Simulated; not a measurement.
**A substitution in RaSe**

Method: r²SCAN, scalar-relativistic; spin polarisation where moments were expected; PAW, 600 eV, Gaussian smearing of 0.05 eV.

RaSe was relaxed to zero pressure in the CsCl-type structure, built from a prototype.

Symmetry: Pm-3m, No. 221, cubic system. The conventional cell has a = 4.084 Å, b = 4.084 Å, c = 4.084 Å, α = 90.00°, β = 90.00°, γ = 90.00°. Around Ra (site symmetry m-3m) lie 8 Se at 3.54 Å. Se (site symmetry m-3m) is surrounded by 8 Ra at 3.54 Å. Neighbours are those within 15 % of a site's shortest distance, so a longer bond may be listed from one end only.

Results for RaSe: a (Å) 4.084, V (Å³/atom) 34.05, shortest unlike bond (Å) 3.54, gap (eV) 2.12, B0 (GPa) 40, E_f (eV/atom) -2.09.

**Question.** All Ra is replaced by Ac and the cell relaxed again in the same space group. What comes out?

**Answer.** AcSe: a (Å) 3.849, V (Å³/atom) 28.52, shortest unlike bond (Å) 3.33, gap (eV) metal, B0 (GPa) 66, E_f (eV/atom) -1.88.

The volume changes by −16.3 %, or −5.7 % in mean length, and the shortest unlike bond by -0.21 Å. The bulk modulus goes from 39.8 to 65.6 GPa. The formation energy moves by 0.21 eV/atom, so RaSe is the more strongly bound against its own elements. The anions take 2 electrons per metal atom. Ra has exactly as many valence electrons and a gap opens; Ac has 3, and the spare electrons fill part of the metal's band, so it is a metal. Ac has the higher nuclear charge in the same period and gives more electrons to the bonding (2 for Ra, 3 for Ac), so its cell is the smaller.

Whether RaSe and AcSe form in this structure isn't claimed. The heavy elements are treated without spin–orbit coupling. The PAW datasets are PBE ones. Gaps are (generalised) Kohn–Sham gaps. Semilocal functionals put them too low, often by a third to a half, so a small gap or a slight overlap here can be a sizeable gap in the solid. E_f is the formation energy from the elements run alike, at 0 K, without zero-point energy or dispersion between the molecules, chains or layers of the solid elements; it is good to about 0.01 eV/atom as a calculation.

All runs used the PAW datasets of the set soft_2.

Timing: 12 of the runs behind this (r2SCAN single point; inputs of 2 atoms) took 3.5 to 30 s of wall time each (median 8.3 s), on 2 threads of Arm Neoverse V1 or Arm Neoverse V2. Launch command: `dft run input.yaml --threads 2 --pin off --max-ram 3072MiB --backend cpu --events-out ev --progress --plain --runs-dir out`. The hosts were shared with other jobs. The program was a development build.
